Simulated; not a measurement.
Input:

B₂Ir:
```cif
data_B2Ir
_chemical_formula_sum 'Ir1 B2'
_space_group_name_H-M_alt 'P6/mmm'
_space_group_IT_number 191
_space_group_name_Hall '-P 6 2'
_cell_length_a 3.09841
_cell_length_b 3.09841
_cell_length_c 3.18187
_cell_angle_alpha 90.000
_cell_angle_beta 90.000
_cell_angle_gamma 120.000
loop_
_atom_site_label
_atom_site_type_symbol
_atom_site_symmetry_multiplicity
_atom_site_Wyckoff_symbol
_atom_site_fract_x
_atom_site_fract_y
_atom_site_fract_z
_atom_site_occupancy
Ir1 Ir 1 a 0.00000 0.00000 0.00000 1
B1 B 2 d 0.33333 0.66667 0.50000 1
```

This is the PBEsol-relaxed structure.

Task: All from DFT-PBEsol with PAW potentials, unless another level is named. Predict the electronic character.

Result: metallic (no gap).

Task: Predict the density of states at the Fermi level.

Result: 0.34 states/eV per atom (mean over ±0.08 eV).

Task: And the formation energy from the elements (no fitted shifts)?

Result: 0.49 eV/atom.

Task: Give the gap with spin–orbit coupling.

Result: none (metallic).

A made-up cell: these elements were put on the sites of a structure type; neither database checked (COD, Materials Project) lists it. Whether it is the stable phase at ambient conditions was not checked. Symmetry was held in the PBEsol relaxation. At this level the phase is dynamically unstable (imaginary phonons). No spin polarisation was allowed. The references are the lowest solids computed at this level, not always the standard phases. Spin–orbit coupling is left out wherever it is not named.

Potentials: the earlier of the program's two PAW sets. The files were generated under PBE; for other functionals the program regenerates the frozen cores, and for LDA and PBEsol the local potential too.
